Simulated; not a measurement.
Unnamed-code input:

Unnamed-code input:
```yaml
crystal:
  lattice:
    - [0.0, 2.926228, 2.926228]
    - [2.926228, 0.0, 2.926228]
    - [2.926228, 2.926228, 0.0]
  atoms:
    - { symbol: S, position: [0.75, 0.75, 0.75] }
    - { symbol: Cd, position: [0.0, 0.0, 0.0] }
kpoints:
  mp_grid: { grid: [7, 7, 7] }
hamiltonian:
  xc: r2scan
  pseudopotentials: { kind: paw }
scf:
  occupations: { method: gaussian, width: 0.05 }
relax:
  f_tol: 0.02
  max_steps: 150
  cell: {}
output: { eigenvalues: true }
```

Output (shortened):

```
Relaxation: its limit of steps is 150 (relax.max_steps)
Pseudopotentials: kind: paw
Pseudopotential: S, paw, valence charge 6
Pseudopotential: Cd, paw, valence charge 20
Functional definition: r2SCAN
Crystal: 2 atoms, lattice volume = 50.113 Å³
Basis set: ecut = 500 eV, 1243 PW (Γ), exchange–correlation on 128×128×128 points (64 copies of the dense FFT grid, shifted against one another)
Bands: 17, of which v1, the nominal top of the filled ones, is band 13 counted from 1 (12 counted from 0)
Symmetry: 24 space group operations
Space group: F-43m (ITA 216), of the structure as read, at distance tolerance 3.7e-5 Å
k-points: 20 of 343 (time reversal used)
PAW frozen core: S, regenerated for the run's functional
PAW frozen core: Cd, regenerated for the run's functional
Initial wavefunctions: pseudopotential atomic-orbital guess
Eigensolver: davidson
Functional: x = r2scan, c = r2scan; τ floored in thin density (d = 2e-4 eV/Å³)
SCF iter   1: F=—  HF=-9175.596431 eV  |F-HF|=—  |Δ(HF+E_count)|=         —  Δρ=5.99e-3  dr2=9.55e-3  dr2_τ=1.61e-2  ethr=1.77e-3  ⟨swp⟩=5.7  Hψ=1694  notcnv=0
all-band conjugate gradients solve this SCF's bands
preconditioner: auto → none
SCF iter   2: F=—  HF=-9175.607493 eV  |F-HF|=—  |Δ(HF+E_count)|=   1.11e-2  Δρ=3.08e-3  dr2=2.02e-3  dr2_τ=4.35e-4  ethr=3.67e-5  ⟨swp⟩=2.5  Hψ=788  notcnv=0
SCF iter   3: F=—  HF=-9175.608186 eV  |F-HF|=—  |Δ(HF+E_count)|=   6.92e-4  Δρ=1.33e-3  dr2=4.49e-4  dr2_τ=5.06e-5  ethr=7.77e-6  ⟨swp⟩=2.1  Hψ=477  notcnv=0
SCF iter   4: F=—  HF=-9175.608325 eV  |F-HF|=—  |Δ(HF+E_count)|=   1.39e-4  Δρ=6.02e-5  dr2=8.33e-7  dr2_τ=1.65e-7  ethr=1.73e-6  ⟨swp⟩=3.0  Hψ=607  notcnv=0
SCF iter   5: F=—  HF=-9175.608310 eV  |F-HF|=—  |Δ(HF+E_count)|=   1.50e-5  Δρ=1.32e-5  dr2=4.21e-8  dr2_τ=1.32e-8  ethr=3.21e-9  ⟨swp⟩=2.0  Hψ=520  notcnv=0
SCF iter   6: F=-9175.608310 eV  HF=-9175.608310 eV  |F-HF|=3.26e-10  |Δ(HF+E_count)|=   6.76e-8  Δρ=1.60e-6  dr2=1.35e-9  dr2_τ=9.42e-11  ethr=1.62e-10  ⟨swp⟩=2.4  Hψ=1309  notcnv=0
SCF 1 converged in 6 iterations: F = -9175.608310 eV  dr2 = 1.35e-9
relax step   1: F+E_penalty+E_count = -9175.60830979 eV  Δ(F+E_penalty+E_count) = +0.000e0 eV  max|allowed force component| = 1.388e-16 eV/Å  Δτ_max = 0.0000 Å  P = +0.811 GPa  Ω = 50.113 Å³  (6 SCF iters, dr2 threshold 1.00e-7 eV, accepted)
density extrapolation: transplant  |δρ|_rms = 2.724e-2 e/Å³  SAD shift = 1.564e-2 e/Å³
Crystal: 2 atoms, lattice volume = 50.789 Å³
Initial density: handed on by an earlier stage of this run
Initial wavefunctions: those handed on with the density
iter 1 solved again at ethr=6.45e-7 eV; its pass at ethr=3.10e-3 eV (dr2=1.68e-4 eV) is discarded
SCF iter   1: F=—  HF=-9175.604288 eV  |F-HF|=—  |Δ(HF+E_count)|=         —  Δρ=6.73e-4  dr2=1.60e-4  dr2_τ=4.68e-3  ethr=6.45e-7  ⟨swp⟩=1.9  Hψ=2041  notcnv=0
preconditioner: auto → none
SCF iter   2: F=—  HF=-9175.609771 eV  |F-HF|=—  |Δ(HF+E_count)|=   5.48e-3  Δρ=4.16e-4  dr2=1.23e-4  dr2_τ=5.84e-6  ethr=6.15e-7  ⟨swp⟩=2.2  Hψ=670  notcnv=0
SCF iter   3: F=—  HF=-9175.609739 eV  |F-HF|=—  |Δ(HF+E_count)|=   3.14e-5  Δρ=1.72e-4  dr2=2.04e-5  dr2_τ=4.07e-7  ethr=4.73e-7  ⟨swp⟩=2.5  Hψ=445  notcnv=0
SCF iter   4: F=—  HF=-9175.609738 eV  |F-HF|=—  |Δ(HF+E_count)|=   8.79e-7  Δρ=4.28e-5  dr2=5.55e-7  dr2_τ=2.82e-8  ethr=7.86e-8  ⟨swp⟩=2.0  Hψ=520  notcnv=0
SCF iter   5: F=-9175.609738 eV  HF=-9175.609738 eV  |F-HF|=6.96e-8  |Δ(HF+E_count)|=   2.65e-8  Δρ=1.18e-5  dr2=1.10e-7  dr2_τ=3.44e-9  ethr=7.69e-10  ⟨swp⟩=5.0  Hψ=1477  notcnv=0
SCF 2 converged in 5 iterations: F = -9175.609738 eV  dr2 = 1.10e-7
relax step   2: F+E_penalty+E_count = -9175.60973840 eV  Δ(F+E_penalty+E_count) = -1.429e-3 eV  max|allowed force component| = 2.313e-17 eV/Å  Δτ_max = 0.0000 Å  P = -0.026 GPa  Ω = 50.789 Å³  energy of the carried Pulay correction = -2.029e-4 eV  (5 SCF iters, dr2 threshold 2.00e-7 eV, accepted)
Crystal: 2 atoms, lattice volume = 50.789 Å³
Initial wavefunctions: pseudopotential atomic-orbital guess (no wavefunctions were taken with the density)
iter 1 solved again at ethr=7.89e-8 eV; its pass at ethr=3.10e-3 eV (dr2=2.05e-5 eV) is discarded
SCF iter   1: F=—  HF=-9175.609932 eV  |F-HF|=—  |Δ(HF+E_count)|=         —  Δρ=2.67e-5  dr2=1.49e-7  dr2_τ=3.57e-7  ethr=7.89e-8  ⟨swp⟩=3.0  Hψ=2632  notcnv=0
preconditioner: auto → none
SCF iter   2: F=—  HF=-9175.609934 eV  |F-HF|=—  |Δ(HF+E_count)|=   1.65e-6  Δρ=1.19e-5  dr2=1.54e-8  dr2_τ=1.48e-8  ethr=5.73e-10  ⟨swp⟩=2.0  Hψ=520  notcnv=0
SCF iter   3: F=—  HF=-9175.609934 eV  |F-HF|=—  |Δ(HF+E_count)|=   2.06e-8  Δρ=5.77e-6  dr2=2.88e-9  dr2_τ=3.02e-9  ethr=5.91e-11  ⟨swp⟩=2.2  Hψ=467  notcnv=0
SCF iter   4: F=—  HF=-9175.609934 eV  |F-HF|=—  |Δ(HF+E_count)|=   7.31e-9  Δρ=8.23e-7  dr2=1.90e-10  dr2_τ=2.06e-11  ethr=1.11e-11  ⟨swp⟩=2.0  Hψ=580  notcnv=0
SCF iter   5: F=-9175.609934 eV  HF=-9175.609934 eV  |F-HF|=1.82e-12  |Δ(HF+E_count)|=  3.64e-12  Δρ=1.39e-7  dr2=3.94e-12  dr2_τ=1.64e-12  ethr=1.00e-12  ⟨swp⟩=4.0  Hψ=1621  notcnv=0
SCF 3 converged in 5 iterations: F = -9175.609934 eV  dr2 = 3.94e-12
relax step   3: F+E_penalty+E_count = -9175.60993393 eV  Δ(F+E_penalty+E_count) = -1.955e-4 eV  max|allowed force component| = 2.776e-17 eV/Å  Δτ_max = 0.0000 Å  P = -0.023 GPa  Ω = 50.789 Å³  stress off target by 2.31e-2 GPa  SCF on the basis re-selected at this cell (its energy is not comparable with the rows above)  (5 SCF iters)
basis re-selected at this cell: Δ(F+E_penalty+E_count) = -1.955e-4 eV, ΔP = +0.003 GPa vs the last step
the relaxation is at rest under the 24 symmetry operations that the run kept from its start: a minimum is not shown …
SCF converged after 5 iterations
Stability not checked (too_few_readings)
Free energy (F): -9175.609934 eV
Harris-Foulkes:  -9175.609934 eV  (|F-HF|=1.82e-12)
Internal energy: -9175.609934 eV  (E = F + TS)
E sigma→0 (E₀):  -9175.609934 eV
Fermi energy:    7.088104 eV
--- Per-component energies (eV) ---
  E_band       = -540.992133
  E_kinetic    = 611.703644
  E_local      = -4049.262011  (includes V_loc(G=0)·N_el)
  E_nonlocal   = 63.147893
  E_hartree    = 1859.254249
  E_xc         = -259.875217
  E_vxc        = -340.097772  (∫ρ·V_xc dr)
  E_paw        = -4715.920848  (= ΣΔE_a)
  E_vpaw       = -566.718789  (= ΣTr[D̂ρ^β])
  E_aug_tail   = 0.000007  (compensation charges beyond the density's cutoff)
  E_vtau       = 21.726324  (kinetic-family band-sum trace: ∫τ·v_τ [+ j·A + Jᵃ·Aᵃ] dr)
  E_ewald      = -2683.983112
  E_core_change = -0.674537  (= ΣΔE_core)
  E_smearing   =  0.000000  (= −TS)
  E_closure    = 0.000000  (closes the sum)
  Σ components = -9175.609934   (vs F -9175.609934, Δ=0.00e0)
  [band-id]    e_kinetic+e_local+e_nonlocal+2·e_hartree+e_vxc+e_vpaw+e_augmentation_tail+e_vtau = -540.992207   (vs E_band -540.992133, Δ=-7.47e-5)
--- Forces (eV/Å), atoms counted from 1 ---
  atom   1  S      0.00000000     0.00000000     0.00000000
  atom   2  Cd     0.00000000     0.00000000     0.00000000
  max |Σ_I F_I| component: 2.54e-17 eV/Å
--- Stress (GPa, compression-positive) ---
       -0.023138       0.000000       0.000000
        0.000000      -0.023138       0.000000
        0.000000       0.000000      -0.023138
  P = ⅓ Tr σ = -0.0231 GPa (-0.231 kbar)
  The stress holds the Pulay correction. Without it, at fixed plane waves, as pw.x and ABINIT print it: P = -0.0712 GPa
  The stress includes an estimate of the error left by incomplete SCF convergence (largest component 0.0001 GPa).
--- Band table (eV; the first three rows and the last of 20) ---
  k-point 0: bands = ["-97.7205", "-57.8835", "-57.8835", "-57.8835", "-6.4015", "-1.5989", "-1.5989", "-1.5989", "-1.1273", "-1.1273", "6.3162", "6.3162", "6.3162", "7.8582", "13.3849", "13.3849", "13.3849"]
  k-point 1: bands = ["-97.7206", "-57.8837", "-57.8836", "-57.8836", "-6.3249", "-1.5709", "-1.5709", "-1.5230", "-1.1281", "-1.1281", "5.1513", "6.1658", "6.1658", "8.7995", "13.0287", "13.6320", "13.6320"]
  k-point 2: bands = ["-97.7205", "-57.8839", "-57.8836", "-57.8836", "-6.1520", "-1.5159", "-1.5159", "-1.2562", "-1.1186", "-1.1186", "3.4831", "5.8524", "5.8524", "9.6215", "13.1513", "13.8967", "13.8967"]
  k-point 19: bands = ["-97.7205", "-57.8840", "-57.8839", "-57.8838", "-5.8787", "-1.3856", "-1.3431", "-1.1745", "-1.1091", "-0.5456", "2.5170", "3.8907", "4.5811", "11.6397", "12.2619", "14.1751", "15.2002"]
  band table: 17 of 17 bands, residual norms ≤ 1.0e-3 eV
--- Relaxed structure (2 steps of the walk, 2 accepted, 1 SCFs on fresh bases) ---
  F+E_penalty+E_count = -9175.60993393 eV   max|allowed force component| = 2.776e-17 eV/Å   (the final SCF, on the basis selected at the relaxed cell)
to start a new deck from the relaxed geometry:
  cell:  # Å, volume = 50.7890 Å³
    - [0.0, 2.93931728758978, 2.93931728758978]
    - [2.93931728758978, 0.0, 2.93931728758978]
    - [2.93931728758978, 2.93931728758978, 0.0]
  atoms:
    - { symbol: S, position: [0.7500000000000001, 0.7500000000000001, 0.7500000000000001] }
    - { symbol: Cd, position: [0.0, 0.0, 0.0] }
```

Cost: around 16 core-seconds (rough) on shared cores.

The cell was relaxed with r²SCAN under the symmetry of its start. Scalar-relativistic: spin–orbit coupling is off unless named, which matters more the heavier the elements.

Potentials: the later of the program's two PAW sets.

The unnamed code is a plane-wave DFT program.
